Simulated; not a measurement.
Ta₂N:
```cif
data_N3Ta6
_chemical_formula_sum 'Ta6 N3'
_space_group_name_H-M_alt 'P-31m'
_space_group_IT_number 162
_space_group_name_Hall '-P 3 2'
_cell_length_a 5.26451
_cell_length_b 5.26451
_cell_length_c 4.91139
_cell_angle_alpha 90.000
_cell_angle_beta 90.000
_cell_angle_gamma 120.000
loop_
_atom_site_label
_atom_site_type_symbol
_atom_site_symmetry_multiplicity
_atom_site_Wyckoff_symbol
_atom_site_fract_x
_atom_site_fract_y
_atom_site_fract_z
_atom_site_occupancy
Ta1 Ta 6 k 0.33297 0.33297 0.24738 1
N1 N 2 d 0.33333 0.66667 0.50000 1
N2 N 1 a 0.00000 0.00000 0.00000 1
```

Relaxed with PBEsol.

### Question
Decompose the optical modes at the zone centre into irreducible representations, and say which are infrared and Raman allowed.

### Answer
Point group -3m: Γ_opt = 2A1g + A1u + 2A2g + 3A2u + 4Eg + 4Eu. Infrared: A2u, Eu. Raman: A1g, Eg.

### Question
Assign frequencies (DFPT, PBEsol (plane waves, PAW)).

### Answer
Eg 114, Eu 149, Eg 155, A2g 163, A2u 164, A1g 166, Eg 175, Eu 177, A1u 198, A1g 244, Eu 555, A2g 603, Eg 603, A2u 604, A2u 611, Eu 633 cm⁻¹.

The workflow started from a Materials Project entry (that database holds measured and hypothetical structures alike); the Crystallography Open Database copy checked does not list it. Whether it is the stable phase at ambient conditions was not checked. The cell was relaxed with PBEsol under the symmetry of its start; of distortions, only those at the zone centre were tested. No spin polarisation was allowed. With an odd number of electrons in the cell and no spin polarisation, the count alone makes it a metal. As this level gives no gap, phonon frequencies hold no LO–TO term and depend on the k-mesh and smearing (Fermi–Dirac, 0.1 eV here). Spin–orbit coupling is left out wherever it is not named.

Potentials: the later of the program's two PAW sets.
